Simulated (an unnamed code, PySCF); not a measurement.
# Data sheet of C3H4N2 (SMILES c1cn[nH]c1)

| quantity | value | level | conditions |
|---|---|---|---|
| dipole moment | 2.23 D | PBE/def2-TZVP, PySCF | [1] |
| dipole moment | 2.29 D | PBE0/def2-TZVP, PySCF | [1] |
| highest occupied level | -6.12 eV | PBE/def2-TZVP, PySCF | [1] |
| highest occupied level | -7.20 eV | PBE0/def2-TZVP, PySCF | [1] |
| mean static polarisability | 46.1 bohr³ | PBE/def2-TZVP, PySCF | [1] |
| mean static polarisability | 45.1 bohr³ | PBE0/def2-TZVP, PySCF | [1] |
| orbital gap | 5.53 eV | PBE/def2-TZVP, PySCF | [1] |
| orbital gap | 7.61 eV | PBE0/def2-TZVP, PySCF | [1] |
| atomisation energy | 940.8 kcal/mol | CCSD(T)/CBS(cc-pVTZ,cc-pVQZ) + [CCSDT(Q) - CCSD(T)]/cc-pVDZ + core + X2C, the unnamed code | [2] |

[1] gas phase, geometry B3LYP-D3(BJ)/def2-SVP. [2] electronic, to ground-state atoms. No spin-orbit coupling.

Levels differ between rows, so values are not all on one footing.

The unnamed code is a first-principles code.
